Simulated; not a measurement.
A starting guess for Y$_{2}$Si:

```
CELL_PARAMETERS angstrom
      7.49470     0.00000     0.00000
     -3.74735     6.49060     0.00000
      0.00000     0.00000     4.38307
ATOMIC_POSITIONS crystal
  Y  0.25600 0.00000 0.00000
  Y  0.00000 0.25600 0.00000
  Y  0.74400 0.74400 0.00000
  Y  0.58900 0.00000 0.50000
  Y  0.00000 0.58900 0.50000
  Y  0.41100 0.41100 0.50000
  Si 0.00000 0.00000 0.50000
  Si 0.33333 0.66667 0.00000
  Si 0.66667 0.33333 0.00000
```

Problem. What pressure and largest force component does DFT-PBE with PAW potentials find here?

Solution. 4.7 GPa and 0.24 eV/Å.

Problem. Cell and atoms are relaxed under the start's symmetry. What changes?

Solution. The volume grows by 6.0 % and the energy changes by -43 meV/atom; space group P-62m. Structure at the end of this first relaxation, on a coarse k-mesh:
```
CELL_PARAMETERS angstrom
      7.84544     0.00000     0.00000
     -3.92272     6.79435     0.00000
      0.00000     0.00000     4.24182
ATOMIC_POSITIONS crystal
  Y  0.26427 0.00000 0.00000
  Y  0.00000 0.26427 0.00000
  Y  0.73573 0.73573 0.00000
  Y  0.59640 0.00000 0.50000
  Y  0.00000 0.59640 0.50000
  Y  0.40360 0.40360 0.50000
  Si 0.00000 0.00000 0.50000
  Si 0.33333 0.66667 0.00000
  Si 0.66667 0.33333 0.00000
```

A made-up cell: these elements were put on the sites of a structure type; neither database checked (COD, Materials Project) lists it. Its standing as an ambient phase is unchecked. The cell was relaxed with PBE under the symmetry of its start; whether a distortion lowers the energy is not shown. The run is not spin-polarised.

Potentials: the later of the program's two PAW sets.
